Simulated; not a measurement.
## MgBr2 and its competing phases

Level of theory: DFT PBE+D3(BJ), scalar-relativistic, plane waves, PAW. All cells share a 420 eV cutoff and Γ-centred k meshes spaced at most about 0.3 Å⁻¹ (2π included). No spin polarisation.

Formation energies are uncorrected and refer to the elements' standard structures at the same level. The references include crystalline Br.

All energies are static (0 K, no zero-point motion).

The competitors are the elements and 1 reference phase of this chemical system (from databases or known types: MgBr2), relaxed at the same level; other known phases may be missing.

The candidate was reached from: close-packed anion layers stacked AB, repeated with a shift to B.

```
Mg Br
1.0
     1.85891    1.07324    6.63842
    -1.85891    1.07324    6.63842
     0.00000   -2.14648    6.63842
Mg Br
1 2
Direct
  0.24388 0.24388 0.24388
  0.99433 0.99433 0.99433
  0.82675 0.82675 0.82675
```

Question: Is it stable, and against what?

Answer: Not the lowest form: another structure of the same formula lies lower. Its formation energy is -1.352 eV/atom. The lowest competing phase at this composition is this:

```tsv
phase	space group	source	share of atoms	ΔE_f (eV/atom)
MgBr2	P-3m1 (No. 164)	COD	1.0000	-1.520
```

The candidate lies 168 meV/atom above this phase (169 meV/atom from unrounded values). The candidate matches no cell in the subsets of the Crystallography Open Database and the Materials Project at hand. It is metastable at best. Whether it is a true minimum wasn't tested by phonons. It has the 3R molybdenite type.
